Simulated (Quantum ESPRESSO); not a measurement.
Field gradients of TlF from a PBE PAW density (pw.x of a modified build of Quantum ESPRESSO, JTH datasets) with the all-electron reconstruction of Petrilli and co-workers. The input of pw.x:

```
&CONTROL
  calculation = 'scf'
  prefix = 'x'
  pseudo_dir = './pseudo'
  outdir = './out'
  tprnfor = .true.
/
&SYSTEM
  ibrav = 0
  nat = 2
  ntyp = 2
  ecutwfc = 45
  ecutrho = 180
  occupations = 'fixed'
  nbnd = 14
/
&ELECTRONS
  conv_thr = 1e-11
/
ATOMIC_SPECIES
Tl 204.380 Tl.GGA_PBE-JTH.UPF
F 18.998 F.GGA_PBE-JTH.UPF
CELL_PARAMETERS angstrom
   -0.000000000000     2.760249400000     2.801861200000
    2.760249400000    -0.000000000000     2.801861200000
    2.760249400000     2.760249400000     0.000000000000
ATOMIC_POSITIONS crystal
Tl     0.000000000000     0.000000000000     0.000000000000
F      0.500000000000     0.500000000000     0.500000000000
K_POINTS automatic
7 7 7 0 0 0
```
The cell was made here from a computed Materials Project entry: strained by +1 % along the cube axis and by -0.5 % across it, atoms relaxed (PBE without dispersion, pw.x of Quantum ESPRESSO, symmetry kept). The parent is TlF in Fm-3m; whether this form has been observed was not checked. Stability against distortions was not tested.

Vzz is the sum of three terms, each taken along its main axis: the smooth valence density, the ions (nucleus and frozen core) with the augmentation charges of all other spheres, and the all-electron minus smooth density in the atom's own sphere. The split hangs on the datasets.  Cores are frozen. Tl had no test against all-electron runs. Spin–orbit coupling is left out, a limit on Tl.

| site | smooth valence density | ions and other spheres | own sphere | Vzz (a.u.) |
|---|---|---|---|---|
| Tl (atom 1) | 0.008 | -0.008 | [?] | [?] |

Q: Fill in the missing entries.

A: 
- Tl (atom 1), own sphere: 0.153
- Tl (atom 1), Vzz (a.u.): 0.154
